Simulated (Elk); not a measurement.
## Deep levels in HfMo

```
Hf Mo
1.0
     1.67120   -2.47247    0.00000
     1.67120    2.47247    0.00000
     0.00000    0.00000    4.44701
Hf Mo
1 1
Direct
  0.00000 0.00000 0.00000
  0.50000 0.50000 0.50000
```

Atoms are numbered in the order listed.

Structure from Materials Project entry mp-1224314 (possibly hypothetical), not relaxed further.

The calculation used Elk 11.2.3 with local patches, DFT, PBE, all-electron APW+lo, Dirac cores, scalar-relativistic bands.

The runs use a Γ-centred 12×12×8 k mesh, Fermi–Dirac smearing of 0.0816 eV, R·Kmax = 8 on the mean sphere radius, lmax = 10, no spin polarisation; no run of a second program bears this one out, and levels, gaps and moments can depend on Elk's basis and start.

Levels are Kohn–Sham eigenvalues in eV below the Fermi level. Cores are solved by the Dirac equation on point nuclei, without Breit or QED terms; the bands are scalar-relativistic. These are initial-state values: measured binding energies are usually larger (except deep s levels of the heaviest atoms), while splittings and shifts carry over better.

Hf1 (sphere radius 2.51 bohr, 69.89 e inside): 1s 65196.4, 2s 11138.0, 2p1/2 10636.4, 2p3/2 9444.4, 3s 2533.4, 3p1/2 2311.2, 3p3/2 2055.8, 3d3/2 1680.23, 3d5/2 1624.52, 4s 505.83, 4p1/2 414.84, 4p3/2 356.38, 4d3/2 206.96, 4d5/2 196.26
Mo2 (sphere radius 2.33 bohr, 39.66 e inside): 1s 19809.5, 2s 2794.1, 2p1/2 2570.1, 2p3/2 2463.5, 3s 472.46, 3p1/2 387.22, 3p3/2 369.68, 3d3/2 219.06, 3d5/2 215.73

Task: What are the spin–orbit splittings of the core shells of Mo2?

Result: 2p 106.6 eV, 3p 17.5 eV, 3d 3.3 eV.

Shifts from these values (positive: deeper below the Fermi level) under changes of the run:

```csv
change,Hf1 1s (eV),Hf1 4d5/2 (eV),Mo2 1s (eV),Mo2 3d5/2 (eV)
volume scaled by 0.9405,-0.18,-0.17,-0.15,-0.14
functional revPBE,+1.72,+0.05,?,-0.02
functional LDA,-56.23,-0.39,?,+0.12
```

Task: What belongs in the row "functional LDA", column "Mo2 1s (eV)"?

Result: -27.67.

Task: Give the missing entry: row "functional revPBE", column "Mo2 1s (eV)".

Result: +0.98.

Time and hardware: 4 timed runs behind this (inputs of 2 atoms) needed 2.3 to 3.7 min of wall time each, on one thread (processor not recorded).
